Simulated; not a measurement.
Task: Free-standing sheets of As, P-4m2 layer and NiSb2Se4, MnBi2Te4-type layer are relaxed with r²SCAN+D4 in a plane-wave PAW code. Aligned at the vacuum level, what band offsets and what type of junction result?

Result: As: VBM -5.18, CBM -4.97 eV; NiSb2Se4: VBM -4.86, CBM -4.35 eV. Valence offset 0.33 eV (NiSb2Se4 higher), conduction offset 0.61 eV (As lower): type III (broken gap).

Natural alignment of Kohn–Sham levels: no interface dipole, strain or quasiparticle shift.

Spin orders computed, not proven ground states: NiSb2Se4, MnBi2Te4-type layer ferromagnetic. All cells were relaxed under the symmetry of their starts (and spin orders); stability against distortions was not tested throughout. Spin–orbit coupling is left out wherever it is not named. Constructed layers (a layer type filled with these elements): As, P-4m2 layer; NiSb2Se4, MnBi2Te4-type layer.

Potentials: the later of the program's two PAW sets.
